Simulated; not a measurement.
A starting guess for Pb:

```xyz
1
Lattice="0.0000 2.4750 2.4750 2.4750 0.0000 2.4750 2.4750 2.4750 0.0000" Properties=species:S:1:pos:R:3 pbc="T T T"
Pb     0.0000     0.0000     0.0000
```

Q: What pressure does DFT-PBEsol with PAW potentials find here?

A: -0.6 GPa.

Q: Cell and atoms are relaxed under the start's symmetry. What changes?

A: The volume shrinks by 1.4 % and the energy changes by -1 meV/atom; space group Fm-3m. Structure at the end of this first relaxation, on an 11×11×11 k-mesh:
```xyz
1
Lattice="0.0000 2.4632 2.4632 2.4632 0.0000 2.4632 2.4632 2.4632 0.0000" Properties=species:S:1:pos:R:3 pbc="T T T"
Pb     0.0000     0.0000     0.0000
```

The PBEsol relaxation kept the symmetry of its start. Spin–orbit coupling is left out wherever it is not named.

Potentials: the earlier of the program's two PAW sets. The files were generated under PBE; for other functionals the program regenerates the frozen cores, and for LDA and PBEsol the local potential too.
